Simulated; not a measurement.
Given:

NaF (rock salt)

```cif
data_F4Na4
_chemical_formula_sum 'Na4 F4'
_space_group_name_H-M_alt 'Fm-3m'
_space_group_IT_number 225
_space_group_name_Hall '-F 4 2 3'
_cell_length_a 4.70116
_cell_length_b 4.70116
_cell_length_c 4.70116
_cell_angle_alpha 90.000
_cell_angle_beta 90.000
_cell_angle_gamma 90.000
loop_
_atom_site_label
_atom_site_type_symbol
_atom_site_symmetry_multiplicity
_atom_site_Wyckoff_symbol
_atom_site_fract_x
_atom_site_fract_y
_atom_site_fract_z
_atom_site_occupancy
Na1 Na 4 a 0.00000 0.00000 0.00000 1
F1 F 4 b 0.50000 0.50000 0.50000 1
```
(The calculation used a cell of 2 atoms; values per cell refer to that cell.)

Tetragonal (Bain) path: ratio = (stretch along [001]) / (stretch normal to [001]), with the cubic cell at 1. The volume and the fractional atomic positions are held.

These are PBE (plane waves to 420 eV, PAW, scalar-relativistic) values and carry that method's errors. E is the zero-smearing estimate. Meshes differ from point to point; differences under 1 meV/atom mean nothing. k meshes: 12×12×12, 13×13×13, 14×14×14. NaF was relaxed with its symmetry unable to fall. The relaxed volume of NaF is well above the measured one; the method has no dispersion term. The zero of ΔE is the cubic cell at ratio 1.

The scan covers ratio from 0.660 to 1.140 in 17 points.

Task: Is the cubic starting structure (ratio 1) a minimum or a maximum along this path?

Result: An energy minimum.

Task: What shear constant C′ = (C11 − C12)/2 does the path give near ratio 1?

Result: 34 GPa.

(Under strain, the slope of the energy per volume gives the stress and its curvature an elastic modulus.)
